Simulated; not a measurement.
## Co2W and its competing phases

Method: DFT PBE, scalar-relativistic, plane waves, PAW. Settings: cutoff 420 eV, Γ-centred meshes spaced at most about 0.3 Å⁻¹, and about 0.25 Å⁻¹ or finer for metals (2π included), Gaussian smearing. Spin is collinear in cells that carry moments; the others ran without spin or lost their moments.

The zero of energy is the elements' standard structures at the same level; no fitted shifts are applied.

These are static total energies at zero pressure. These runs have no spin–orbit coupling, which can matter for W. Another magnetic order may lie lower.

The competitors are the elements and 3 reference phases of this chemical system (from databases or known types: Co3W, CoW, CoW3), relaxed at the same level; some compounds that the Crystallography Open Database lists (Co7W6) aren't among them, so the margin is a lower bound.

The candidate was reached from: Co and W ordered on fcc sites.

Space group I4/mmm (No. 139). a = 2.653 Å, b = 2.653 Å, c = 10.519 Å, α = 90.00°, β = 90.00°, γ = 90.00°
| atom | site | symmetry | x | y | z |
| --- | --- | --- | --- | --- | --- |
| Co | 4e | 4mm | 0.5000 | 0.5000 | 0.1718 |
| W | 2a | 4/mmm | 0.0000 | 0.0000 | 0.0000 |

Problem. Into what would it decompose?

Solution. Its formation energy is 0.150 eV/atom. The lowest competing mixture at this composition is this:

```
phase         space group   source  share of atoms  ΔE_f (eV/atom)
    W                   -  element          0.1111           0.000
 Co3W  P6_3/mmc (No. 194)      COD          0.8889          -0.090
```

The mixture lies at -0.080 eV/atom, and the candidate lies at least 0.23 eV/atom above it. The candidate matches no cell in the subsets of the Crystallography Open Database and the Materials Project at hand. A phase this far over the hull is unlikely to be made.
